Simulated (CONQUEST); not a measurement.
Set-up for a self-consistent single point of TaN (P-6m2, 4 atoms in the cell; from Materials Project mp-1459, changed as shown).

```yaml
crystal:
  lattice:
    - [2.98405, 0.00000, 0.00000]
    - [0.00000, 5.16852, 0.00000]
    - [0.00000, 0.00000, 2.93354]
  atoms:
    - { symbol: Ta, position: [0.00000, 0.00000, 0.50000] }
    - { symbol: Ta, position: [0.50000, 0.50000, 0.50000] }
    - { symbol: N, position: [0.50000, 0.16667, 0.00000] }
    - { symbol: N, position: [0.00000, 0.66667, 0.00000] }
```

Computed with PBEsol, numerical atomic orbitals double-zeta with polarisation (the shipped basis), PseudoDojo norm-conserving potentials made for PBEsol (CONQUEST).

CONQUEST settings:

- basis: DZP
- Diag.MPMeshX, Y, Z: 12 8 12
- potentials: PseudoDojo norm-conserving PBEsol
- Grid.GridCutoff: 140 Ha
- DM.SolutionMethod: diagon
- Diag.kT: 0.004998 Ha
- Diag.GammaCentred: true
- minE.SCTolerance: 1.0e-06
- SC.MaxIters: 100
- SC.LinearMixingFactor: 0.5
- SC.KerkerPreCondition: true
- SC.KerkerFactor: 0.3 1/bohr
- AtomMove.TypeOfRun: static

Results:

```
Item                                                      Value
------------------------------------------------  -------------
Number of valence electrons                                  36
Number of bands                                              64
Number of k-points after the program's reduction            729
Size of the basis                                            64
Number of SCF iterations                                     11
FFT grid                                           32 × 60 × 32
Free energy E − TS                                -4108.5068 eV
Fermi level (on the code's own zero)                   -5.94 eV
Pressure                                             -17.19 GPa
```

Stress (GPa, positive for compression):
```
-16.36    0.00    0.00
  0.00  -16.20    0.00
  0.00    0.00  -18.99
```

For comparison: a first run was changed to give this one (lattice scaled by 1.02), and from it to this one the free energy rises by 33.2 meV/atom and the pressure goes from 1.92 to -17.19 GPa.

The program uses no crystal symmetry, so grid and mesh can part values that symmetry would make equal. The atom-centred basis is finite, which shifts total energies and pressures against plane waves. The structure comes from a collection of computed structures, made at another level of theory; the collection holds predicted forms beside known ones. Its lattice was then scaled.

Cost on one core: roughly 5 core-minutes.
